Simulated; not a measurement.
ZrSiO4:
```cif
data_O16Si4Zr4
_chemical_formula_sum 'Zr4 Si4 O16'
_space_group_name_H-M_alt 'I41/amd :1'
_space_group_IT_number 141
_space_group_name_Hall 'I 4bw 2bw -1bw'
_cell_length_a 6.62360
_cell_length_b 6.62360
_cell_length_c 5.98850
_cell_angle_alpha 90.000
_cell_angle_beta 90.000
_cell_angle_gamma 90.000
loop_
_atom_site_label
_atom_site_type_symbol
_atom_site_symmetry_multiplicity
_atom_site_Wyckoff_symbol
_atom_site_fract_x
_atom_site_fract_y
_atom_site_fract_z
_atom_site_occupancy
Zr1 Zr 4 a 0.00000 0.00000 0.00000 1
Si1 Si 4 b 0.00000 0.00000 0.50000 1
O1 O 16 h 0.31597 0.00000 0.07093 1
```
(The calculation used a cell of 12 atoms; values per cell refer to that cell.)

Relaxed with r²SCAN.

Which orbitals make up the states near the band edges at the r²SCAN level (PAW)?

Top 1 eV of the valence band: O 2p 96 %. Bottom 1 eV of the conduction band: Zr 4d 81 %, O 2p 10 %. Projections are on Löwdin-orthogonalised atomic valence shells; empty p or d shells of many metals are not among them.

Tabulate the density of states.

States/eV per cell of 12 atoms, in 0.25 eV bins, energy from the valence-band maximum.

| E (eV) | total | O 2p | Zr 4d | Si 3p |
|---|---|---|---|---|
| -7.60 | 0.00 | 0.00 | 0.00 | 0.00 |
| -7.35 | 0.41 | 0.27 | 0.04 | 0.00 |
| -7.10 | 1.97 | 1.29 | 0.21 | 0.01 |
| -6.85 | 3.41 | 2.25 | 0.35 | 0.04 |
| -6.60 | 1.99 | 1.33 | 0.17 | 0.02 |
| -6.35 | 2.05 | 1.38 | 0.16 | 0.03 |
| -6.10 | 3.26 | 2.21 | 0.19 | 0.04 |
| -5.85 | 2.90 | 1.99 | 0.11 | 0.03 |
| -5.60 | 0.69 | 0.49 | 0.09 | 0.05 |
| -5.35 | 3.57 | 2.55 | 0.39 | 0.34 |
| -5.10 | 9.04 | 6.52 | 0.96 | 0.95 |
| -4.85 | 6.07 | 4.47 | 0.58 | 0.60 |
| -4.60 | 7.83 | 5.92 | 0.72 | 0.74 |
| -4.35 | 7.01 | 5.39 | 0.60 | 0.62 |
| -4.10 | 3.85 | 2.91 | 0.38 | 0.35 |
| -3.85 | 6.16 | 4.75 | 0.60 | 0.52 |
| -3.60 | 7.58 | 6.06 | 0.75 | 0.41 |
| -3.35 | 9.48 | 7.77 | 0.82 | 0.39 |
| -3.10 | 8.23 | 6.76 | 0.74 | 0.31 |
| -2.85 | 8.92 | 7.39 | 0.94 | 0.20 |
| -2.60 | 7.32 | 6.18 | 0.75 | 0.11 |
| -2.35 | 9.00 | 7.76 | 0.83 | 0.09 |
| -2.10 | 9.93 | 8.67 | 0.81 | 0.10 |
| -1.85 | 8.29 | 7.40 | 0.50 | 0.10 |
| -1.60 | 8.02 | 7.30 | 0.40 | 0.09 |
| -1.35 | 9.75 | 8.95 | 0.40 | 0.14 |
| -1.10 | 13.08 | 12.18 | 0.42 | 0.15 |
| -0.85 | 13.60 | 12.85 | 0.38 | 0.08 |
| -0.60 | 9.37 | 9.00 | 0.17 | 0.04 |
| -0.35 | 7.39 | 7.18 | 0.09 | 0.02 |
| -0.10 | 1.84 | 1.81 | 0.01 | 0.00 |
| 0.15 | 0.00 | 0.00 | 0.00 | 0.00 |
| 0.40 | 0.00 | 0.00 | 0.00 | 0.00 |
| 0.65 | 0.00 | 0.00 | 0.00 | 0.00 |
| 0.90 | 0.00 | 0.00 | 0.00 | 0.00 |
| 1.15 | 0.00 | 0.00 | 0.00 | 0.00 |
| 1.40 | 0.00 | 0.00 | 0.00 | 0.00 |
| 1.65 | 0.00 | 0.00 | 0.00 | 0.00 |
| 1.90 | 0.00 | 0.00 | 0.00 | 0.00 |
| 2.15 | 0.00 | 0.00 | 0.00 | 0.00 |
| 2.40 | 0.00 | 0.00 | 0.00 | 0.00 |
| 2.65 | 0.00 | 0.00 | 0.00 | 0.00 |
| 2.90 | 0.00 | 0.00 | 0.00 | 0.00 |
| 3.15 | 0.00 | 0.00 | 0.00 | 0.00 |
| 3.40 | 0.00 | 0.00 | 0.00 | 0.00 |
| 3.65 | 0.00 | 0.00 | 0.00 | 0.00 |
| 3.90 | 0.00 | 0.00 | 0.00 | 0.00 |
| 4.15 | 0.00 | 0.00 | 0.00 | 0.00 |
| 4.40 | 0.00 | 0.00 | 0.00 | 0.00 |
| 4.65 | 0.00 | 0.00 | 0.00 | 0.00 |
| 4.90 | 0.00 | 0.00 | 0.00 | 0.00 |
| 5.15 | 0.54 | 0.03 | 0.46 | 0.03 |
| 5.40 | 8.36 | 0.68 | 7.12 | 0.31 |
| 5.65 | 5.33 | 0.73 | 4.18 | 0.20 |
| 5.90 | 3.19 | 0.37 | 2.53 | 0.05 |
| 6.15 | 7.65 | 0.67 | 6.06 | 0.16 |
| 6.40 | 9.49 | 0.93 | 7.38 | 0.24 |
| 6.65 | 5.52 | 0.58 | 4.07 | 0.22 |
| 6.90 | 6.33 | 0.73 | 4.62 | 0.19 |
| 7.15 | 2.45 | 0.35 | 1.74 | 0.09 |
| 7.40 | 6.90 | 1.26 | 4.70 | 0.32 |
| 7.65 | 8.04 | 1.61 | 5.48 | 0.21 |
| 7.90 | 2.43 | 0.33 | 1.36 | 0.07 |
| 8.15 | 3.25 | 0.34 | 1.57 | 0.12 |
| 8.40 | 3.91 | 0.49 | 2.18 | 0.14 |
| 8.65 | 4.52 | 0.66 | 2.68 | 0.15 |
| 8.90 | 2.75 | 0.42 | 1.57 | 0.08 |
| 9.15 | 1.74 | 0.27 | 0.85 | 0.07 |
| 9.40 | 1.61 | 0.28 | 0.47 | 0.12 |
| 9.65 | 1.83 | 0.33 | 0.27 | 0.21 |
| 9.90 | 1.52 | 0.29 | 0.16 | 0.25 |

Space group I4_1/amd. The r²SCAN relaxation kept the symmetry of its start. No spin polarisation was allowed. Spin–orbit coupling is left out wherever it is not named.

Potentials: the later of the program's two PAW sets.
